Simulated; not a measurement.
ScP₄Si₂:
```yaml
crystal:
  lattice:
    - [3.58575, 0.00000, 0.00000]
    - [-1.79288, 3.10535, 0.00000]
    - [0.00000, 0.00000, 45.00000]
  atoms:
    - { symbol: P, position: [0.33333, 0.66667, 0.39356] }
    - { symbol: Si, position: [0.66667, 0.33333, 0.41553] }
    - { symbol: P, position: [0.66667, 0.33333, 0.46494] }
    - { symbol: Sc, position: [0.00000, 0.00000, 0.50000] }
    - { symbol: P, position: [0.33333, 0.66667, 0.53506] }
    - { symbol: Si, position: [0.33333, 0.66667, 0.58447] }
    - { symbol: P, position: [0.66667, 0.33333, 0.60644] }
```
The layer is periodic in x and y and isolated along z.

In-plane strain on the PBE-relaxed layer, atoms relaxed; PBE in a plane-wave PAW code. Equal strain along x and y keeps the space group P-3m1, and strain along x alone lowers it to C2/m. The atoms were relaxed within that symmetry in a single cell, so buckling under compression is not allowed; words on stability below refer to the unstrained layer.

```csv
strain x / y (%),ΔE (meV/atom),tension xx (N/m),tension yy (N/m),thickness (Å),work function (eV)
-4 / -4,35.7,-9.70,-9.70,9.78,5.28
-2 / -2,8.6,-4.51,-4.51,9.68,5.43
-1 / 0,0.8,-1.57,-0.59,9.60,5.54
0 / 0,0.0,0.00,0.00,9.58,5.58
1 / 0,0.7,1.41,0.61,9.55,5.61
2 / 2,7.9,3.85,3.85,9.48,5.72
4 / 4,30.5,7.08,7.08,9.39,5.85
```

Space group P-3m1 (MA2Z4 (octahedral core, outer Z over the far inner Z)-type). The layer was typed in or built on a layer type; whether it exists free-standing was not checked. Symmetry was held in the PBE relaxation; its stability against distortions is not shown here. The workflow began spin-polarised and lost its moments. The cell computed holds a single Sc atom, so no antiferromagnetic order was within reach.

Potentials: the later of the program's two PAW sets.
